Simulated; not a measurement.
TiSi₂ (C54 type, space group Fddd)

```
TiSi2
1.0
    0.00000     4.09011     4.24993
    2.38008     0.00000     4.24993
    2.38008     4.09011     0.00000
Si Ti
4 2
Cartesian
  2.38008   5.42941   4.24993
  2.38008   2.75081   4.24993
  3.57011   4.79586   6.37490
  3.57011   7.47446   6.37490
  0.00000   0.00000   0.00000
  1.19004   2.04505   2.12497
```

Scan: atom 6 (Ti, nearest neighbour Si at 2.536 Å; its periodic images, 4.7 Å or more away, move with it) is displaced along Cartesian z, direction (0.000, 0.000, 1.000) in Cartesian axes, by s. The other atoms stay.

Method: PBEsol (plane waves to 420 eV, PAW, scalar-relativistic). k mesh 10×10×10 (Γ-centred), Fermi-Dirac smearing 0.05 eV. The energy includes the smearing's −TS. With partly filled bands, energies and forces of such displacements shift with the k mesh and the smearing. TiSi2 is run without spin polarisation. TiSi2 was relaxed with its symmetry unable to fall. The zero of ΔE is the undisplaced structure. The last digit holds for this mesh only.

```
s (Å)   ΔE (meV/cell)
------  -------------
-0.510       withheld
-0.408         1396.0
-0.306          754.6
-0.204          325.4
-0.102           79.9
0.000             0.0
0.102            79.9
0.204           325.4
0.306           754.6
0.408          1396.0
0.510        withheld
```

Q: Fit an even polynomial form (powers 2, 4) to the given rows and predict ΔE at s = 0.510.

A: Least squares on the 9 given rows: ΔE = (7635)·s² + (4515)·s⁴, in meV/cell with s in Å; root-mean-square residual 0.09 meV/cell. At 0.510 the fit gives 2291.3 meV/cell; the calculation gives 2285.4 meV/cell, so the extrapolation is off by 5.9 (+0.3 %). The quadratic term alone would give 1985.9 meV/cell.

(A displaced cell: forces are minus the slopes of the energy, force constants its curvatures, and phonons follow from these.)
